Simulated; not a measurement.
The relaxed structure here is a generated cell of HfN: the first start was made by placing the elements on the sites of a structure type, and the end was not matched to a known phase here, so it may be hypothetical. Known forms of HfN include space group No. 225.

One stationary structure of HfN. Space group Pmc2₁ (No. 26). Level of theory: PBEsol (plane waves to 420 eV, PAW, scalar-relativistic).

```cif
data_Hf6N6
_chemical_formula_sum 'Hf6 N6'
_space_group_name_H-M_alt 'Pmc21'
_space_group_IT_number 26
_space_group_name_Hall 'P 2c -2'
_cell_length_a 3.06718
_cell_length_b 8.95262
_cell_length_c 5.73196
_cell_angle_alpha 90.000
_cell_angle_beta 90.000
_cell_angle_gamma 90.000
loop_
_space_group_symop_operation_xyz
  'x, y, z'
  '-x, -y, z+1/2'
  '-x, y, z'
  'x, -y, z+1/2'
loop_
_atom_site_label
_atom_site_type_symbol
_atom_site_symmetry_multiplicity
_atom_site_Wyckoff_symbol
_atom_site_fract_x
_atom_site_fract_y
_atom_site_fract_z
_atom_site_occupancy
Hf1 Hf 2 b 0.50000 0.26353 0.01639 1
Hf2 Hf 2 b 0.50000 0.04771 0.63702 1
Hf3 Hf 2 b 0.50000 0.40987 0.46114 1
N1 N 2 b 0.50000 0.18060 0.34652 1
N2 N 2 a 0.00000 0.09822 0.91114 1
N3 N 2 a 0.00000 0.43589 0.13499 1
```

```json
{
  "volume_per_atom": "13.12 Å³",
  "density": "12.19 g/cm³",
  "band_gap": "zero (metallic)",
  "Density of states at the Fermi level": "about 0.36 states/eV/atom (0.05 eV Fermi–Dirac broadening, 15×6×8 k-mesh)",
  "shortest_distances": "Hf–N 2.03 Å; Hf–Hf 2.87 Å; N–N 2.95 Å",
  "k-mesh": "15×6×8"
}
```

Band energies at high-symmetry points (eV from the Fermi level; labels of this space group; no spin-orbit coupling), from −5 eV up to 4.6 eV:

```
point                                                                                                                                                                           energies
-----  ---------------------------------------------------------------------------------------------------------------------------------------------------------------------------------
Γ                      -4.74 -4.22 -4.22 -4.10 -4.09 -3.77 -3.35 -3.24 -2.75 -2.70 -2.42 -1.92 -1.77 -1.55 -1.23 -0.43 -0.15 0.53 0.63 1.96 2.21 2.55 2.62 2.69 3.21 3.61 3.70 4.16 4.48
X                                               -4.85 -4.42 -4.29 -4.16 -3.99 -3.62 -3.61 -3.33 -3.15 -2.70 -2.64 -0.67 0.00 0.37 0.40 0.64 1.01 1.60 1.67 1.71 2.05 2.65 3.61 4.11 4.28
S                                               -4.82 -4.52 -4.26 -3.81 -3.80 -3.51 -3.14 -3.13 -2.98 -2.55 -0.42 -0.09 0.27 0.56 0.61 0.74 1.52 1.52 2.20 2.26 2.90 2.96 3.45 4.37 4.53
Y                 -4.80 -4.62 -4.41 -4.21 -4.21 -4.15 -3.68 -3.23 -3.22 -3.13 -2.91 -2.08 -1.97 -1.67 -1.51 -1.33 -1.03 0.17 1.07 1.08 1.32 1.90 2.26 2.73 3.02 3.46 3.56 3.66 3.90 4.20
Z      -4.87 -4.87 -4.65 -4.65 -4.65 -4.65 -4.11 -4.11 -3.41 -3.41 -3.08 -3.08 -1.66 -1.66 -1.39 -1.39 -0.68 -0.68 0.24 0.24 1.53 1.53 3.04 3.04 3.30 3.30 3.54 3.54 3.95 3.95 4.30 4.30
U                                        -4.98 -4.98 -4.35 -4.35 -4.29 -4.29 -3.85 -3.85 -3.63 -3.63 -2.79 -2.79 -0.67 -0.67 0.44 0.44 0.78 0.78 1.73 1.73 2.76 2.76 3.71 3.71 4.07 4.07
R                                        -4.85 -4.85 -4.53 -4.53 -4.36 -4.36 -4.00 -4.00 -3.63 -3.63 -2.76 -2.76 -0.61 -0.61 0.15 0.15 0.91 0.91 1.51 1.51 2.94 2.94 3.90 3.90 4.09 4.09
T        -4.64 -4.64 -4.64 -4.64 -4.18 -4.18 -3.45 -3.45 -2.97 -2.97 -1.63 -1.63 -1.40 -1.40 -0.67 -0.67 0.45 0.45 1.01 1.01 2.75 2.75 3.49 3.49 3.94 3.94 4.27 4.27 4.28 4.28 4.47 4.47
```

No spin polarisation in the result.

It was reached from a disturbed copy of a P6/mmm (No. 191) cell, against which it lies -0.63 eV/atom.
